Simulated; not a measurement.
**Si₂Bi₂Te and its competing phases**

Level of theory: DFT PBE, scalar-relativistic, plane waves, PAW. All cells share a 420 eV cutoff and Γ-centred k meshes spaced at most about 0.3 Å⁻¹ (about 0.25 or finer for metals, 2π included). No spin polarisation.

The zero of energy is the elements' standard structures at the same level; no fitted shifts are applied.

All energies are static (0 K, no zero-point motion). These runs have no spin–orbit coupling, which can matter for Bi and Te. The reference form of Te is held partly by dispersion forces, which this level lacks.

The competitors are the elements and 8 reference phases of this chemical system (from databases or known types: Bi2Te, Bi2Te3, Bi4Te3, Bi8Te9, BiTe, BiTe3, SiTe, SiTe2), relaxed at the same level; other known phases may be missing.

The candidate was reached from: random cell.

```yaml
crystal:
  lattice:
    - [5.27787, 0.00000, 0.00000]
    - [-2.63894, 4.57077, 0.00000]
    - [0.00000, 0.00000, 5.79700]
  atoms:
    - { symbol: Si, position: [0.33333, 0.66667, 0.50000] }
    - { symbol: Si, position: [0.00000, 0.00000, 0.50000] }
    - { symbol: Bi, position: [0.66667, 0.33333, 0.50000] }
    - { symbol: Bi, position: [0.33333, 0.66667, 0.00000] }
    - { symbol: Te, position: [0.00000, 0.00000, 0.00000] }
```

Q: Into what would it decompose?

A: Its formation energy is 0.447 eV/atom. The lowest competing mixture at this composition is this:

```tsv
phase	space group	source	share of atoms	ΔE_f (eV/atom)
Si	-	element	0.4000	-0.0007
Bi	-	element	0.1333	-0.0015
Bi4Te3	R-3m (No. 166)	COD	0.4667	-0.174
```

The lowest database cells of Si (-0.0007) and Bi (-0.0015) lie slightly below the reference, hence the non-zero entries.

The mixture lies at -0.082 eV/atom, and the candidate lies 0.53 eV/atom above it. The candidate matches no cell in the subsets of the Crystallography Open Database and the Materials Project at hand. The margin is far too high for a likely synthesis.
